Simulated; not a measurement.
Cs₂O₂ in space group Immm (No. 71; Cs on 4i, O on 4g), PBE (plane waves, PAW), all energies at zero smearing, with the estimated change up to a 700 eV cutoff added, with one set of potentials and settings (totals compare only within such a set). Cell of 4 atoms (2 Cs, 2 O): -12475.485 eV.

| element | reference phase | E (eV/atom) |
|---|---|---|
| Cs | P6_3/mmc, 2 atoms in the cell | -5670.7673 |
| O | C2/m, 4 atoms in the cell, spin-polarised | -565.0000 |

Formation energy per atom, worked out: (-12475.485 − 2×(-5670.7673) − 2×(-565.0000))/4 = -0.988 eV/atom (-95 kJ per mol of atoms), at 0 K, without zero-point energy or fitted corrections.

The workflow started from a Materials Project entry (that database holds measured and hypothetical structures alike); the Crystallography Open Database copy checked does not list it. Whether it is the stable phase at ambient conditions was not checked. The PBE relaxation kept the symmetry of its start; whether a distortion lowers the energy is not shown. The references are the lowest solids computed at this level, not always the standard phases (solids in place of the gases). Scalar-relativistic: spin–orbit coupling is off unless named, which matters more the heavier the elements.

Potentials: the later of the program's two PAW sets.
